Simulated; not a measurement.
The relaxed structure here is a generated cell of Si2Mo: the first start was made by placing the elements on the sites of a structure type, and the end was not matched to a known phase here, so it may be hypothetical. Known forms of Si2Mo include space group No. 139.

A relaxed structure of Si2Mo. Space group P6₃/mmc (No. 194). Level of theory: r2SCAN (plane waves to 500 eV, PAW, scalar-relativistic).

```cif
data_Mo4Si8
_chemical_formula_sum 'Mo4 Si8'
_space_group_name_H-M_alt 'P63/mmc'
_space_group_IT_number 194
_space_group_name_Hall '-P 6c 2c'
_cell_length_a 7.89640
_cell_length_b 7.89640
_cell_length_c 7.10672
_cell_angle_alpha 90.000
_cell_angle_beta 90.000
_cell_angle_gamma 120.000
loop_
_atom_site_label
_atom_site_type_symbol
_atom_site_symmetry_multiplicity
_atom_site_Wyckoff_symbol
_atom_site_fract_x
_atom_site_fract_y
_atom_site_fract_z
_atom_site_occupancy
Mo1 Mo 4 f 0.66667 0.33333 0.07593 1
Si1 Si 2 c 0.33333 0.66667 0.25000 1
Si2 Si 6 g 0.50000 0.50000 0.50000 1
```

```yaml
volume_per_atom: 31.98 Å³
density: 2.63 g/cm³
band_gap: zero (metallic)
Density of states at the Fermi level: about 0.55 states/eV/atom (0.05 eV Fermi–Dirac broadening, 6×6×6 k-mesh)
shortest_distances: Mo–Si 2.32 Å; Mo–Mo 2.47 Å; Si–Si 2.89 Å
k-mesh: 6×6×6
```

Band energies at high-symmetry points (eV from the Fermi level; labels of this space group; no spin-orbit coupling), from −5 eV up to 2.5 eV:

```tsv
point	energies
Γ	-4.18 -4.18 -3.39 -3.25 -2.44 -2.44 -2.08 -2.08 -1.73 -1.73 -1.52 -1.45 -1.40 -1.21 -1.21 -1.13 -1.13 -0.27 -0.27 -0.10 0.34 0.34 1.25 1.25 1.74 2.03 2.03 2.21 2.21
M	-4.16 -3.43 -3.01 -2.91 -2.74 -2.45 -2.34 -2.29 -2.15 -1.83 -1.69 -1.49 -1.36 -1.34 -1.05 -0.80 -0.80 -0.54 -0.48 -0.28 0.09 0.33 1.27 1.75 1.99 1.99 2.01 2.30
K	-4.15 -3.15 -3.15 -2.70 -2.70 -2.61 -2.51 -2.51 -2.07 -1.69 -1.54 -1.38 -1.38 -1.20 -1.14 -1.14 -0.60 -0.60 -0.55 -0.55 -0.12 0.86 1.52 1.80 1.80 1.97 2.11 2.11
A	-3.58 -3.58 -2.86 -2.86 -2.86 -2.86 -2.48 -2.48 -2.06 -2.06 -2.06 -2.06 -1.50 -1.50 -1.50 -1.50 -0.05 -0.05 -0.05 -0.05 0.49 0.49 1.42 1.42 1.42 1.42 2.15 2.15
L	-3.92 -3.92 -2.89 -2.89 -2.71 -2.71 -2.25 -2.25 -2.10 -2.10 -1.90 -1.90 -1.63 -1.63 -1.43 -1.43 -0.65 -0.65 -0.57 -0.57 0.82 0.82 1.30 1.30
H	-3.96 -3.96 -2.93 -2.93 -2.66 -2.66 -2.12 -2.12 -2.06 -2.06 -2.02 -2.02 -1.69 -1.69 -1.48 -1.48 -0.56 -0.56 -0.35 -0.35 0.10 0.10 2.19 2.19 2.35 2.35
```

The run was not spin-polarised, so magnetic states were not tried.

The run could not lose the symmetry of its start, so the end can be a saddle point.
